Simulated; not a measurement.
## RaAg3 (AuCu3-type structure)

Method: PBEsol, scalar-relativistic; no spin polarisation; PAW, 600 eV, 8×8×8 k-mesh, Gaussian smearing of 0.05 eV; PAW files: the program's generated set soft_2.

```
Ra Ag
1.0
     4.69338    0.00000    0.00000
     0.00000    4.69338    0.00000
     0.00000    0.00000    4.69338
Ra Ag
1 3
Direct
  0.00000 0.00000 0.00000
  0.00000 0.50000 0.50000
  0.50000 0.50000 0.00000
  0.50000 0.00000 0.50000
```

The structure was built from a prototype; whether the compound forms in it isn't claimed.

The cell above was scaled in volume, its shape and atoms being fixed by the lattice's symmetry. Energies are counted from the cell above.

```
V (Å³/atom)  ΔE (meV/atom)  P (GPa)
      24.81            5.7      1.8
      25.33            1.4      0.9
      25.85            0.0      0.0
      26.36            1.1     -0.7
      26.88            4.4     -1.3
```

Task: What do the points give for the equilibrium volume, the bulk modulus and its pressure derivative (third-order Birch–Murnaghan)?

Result: V0 = 25.87 Å³/atom, B0 = 38 GPa, B0′ isn't fixed: the energies give 5.1, and a fit of the pressures differs by over 0.35.

B0·V0 = 38.5 GPa × 25.87 Å³ = 6.21 eV/atom sets the scale: near the minimum ΔE ≈ ½ B0 V0 x², with x = V/V0 − 1, and a pressure of 0.4 GPa squeezes the volume by about 1 %. At the ends of the curve: x = −4.1 % predicts 5.2 meV/atom and the run gives 5.7; x = +3.9 % predicts 4.7 meV/atom and the run gives 4.4. The curve is steeper than the parabola on the compressed side and flatter on the expanded side: the bulk modulus rises with pressure.

Scalar-relativistic only: spin–orbit splittings of the heavy atoms' levels are missing. The run is a metal.

Cost: 5 of the runs behind this (PBEsol single point; inputs of 4 atoms) took 15 to 51 s of wall time each (median 17 s), on 4 threads (processor not recorded). The program was a development build.
